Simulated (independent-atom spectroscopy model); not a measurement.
# X-ray reflectivity of Pt / Al₂O₃ / Fe / GaN

Simulated: specular X-ray reflectivity by Parratt recursion with Névot-Croce roughness and Henke factors; no beam divergence or background; θ is the grazing angle of incidence, not 2θ. Photon energy 17479.3 eV; layers from the top.

```tsv
layer	density (g/cm³)	thickness (nm)	roughness of its top (nm)
Pt	19.98	1.59	0.41
Al₂O₃	3.65	8.9	0.22
Fe	7.53	5.72	0.63
GaN	6.15	substrate	0.14
```

(θ (°), log₁₀ R): (0.080, -0.04), (0.110, -0.06), (0.140, -0.12), (0.170, -1.91), (0.200, -0.55), (0.230, -0.67), (0.260, -1.10), (0.290, -1.50), (0.320, -1.38), (0.350, -1.36), (0.380, -1.47), (0.410, -1.57), (0.440, -1.67), (0.470, -1.84), (0.500, -2.03), (0.530, -2.06), (0.560, -2.02), (0.590, -2.08), (0.620, -2.26), (0.650, -2.44), (0.680, -2.51), (0.710, -2.57), (0.740, -2.69), (0.770, -2.80), (0.800, -2.85), (0.830, -2.92), (0.860, -3.09), (0.890, -3.33), (0.920, -3.44), (0.950, -3.43), (0.980, -3.52), (1.010, -3.75), (1.040, -3.99), (1.070, -4.05), (1.100, -4.12), (1.130, -4.35), (1.160, -4.73), (1.190, -4.86), (1.220, -4.74), (1.250, -4.75)

The reflectivity stays below one half from 0.17° on. Away from its ends the grid shows 4 minima deeper than 0.02 in log₁₀ R, and log₁₀ R is -4.8 at 1.25°.
